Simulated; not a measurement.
Input:

La2C:
```cif
data_C3La6
_chemical_formula_sum 'La6 C3'
_space_group_name_H-M_alt 'R-3m :H'
_space_group_IT_number 166
_space_group_name_Hall '-R 3 2"'
_cell_length_a 3.66403
_cell_length_b 3.66403
_cell_length_c 20.55671
_cell_angle_alpha 90.000
_cell_angle_beta 90.000
_cell_angle_gamma 120.000
loop_
_atom_site_label
_atom_site_type_symbol
_atom_site_symmetry_multiplicity
_atom_site_Wyckoff_symbol
_atom_site_fract_x
_atom_site_fract_y
_atom_site_fract_z
_atom_site_occupancy
La1 La 6 c 0.00000 0.00000 0.26334 1
C1 C 3 a 0.00000 0.00000 0.00000 1
```
(The calculation used a cell of 3 atoms; values per cell refer to that cell.)

This is the PBEsol-relaxed structure.

Q: All from DFT-PBEsol with PAW potentials, unless another level is named. Give the electronic character.

A: metallic (no gap).

Q: Next, the formation energy from the elements (no fitted shifts)?

A: -119 meV/atom.

Q: And the density of states at the Fermi level?

A: 0.61 states/eV per atom (mean over ±0.08 eV).

The start of the workflow was typed in or built on a structure type; neither database checked (COD, Materials Project) lists it. Its standing as an ambient phase is unchecked. Symmetry was held in the PBEsol relaxation; whether a distortion lowers the energy is not shown. The volume moved by -20 % from the start of the relaxation. The references are the lowest solids computed at this level, not always the standard phases. Scalar-relativistic: spin–orbit coupling is off unless named, which matters more the heavier the elements.

Potentials: the earlier of the program's two PAW sets. The files were generated under PBE; for other functionals the program regenerates the frozen cores, and for LDA and PBEsol the local potential too.
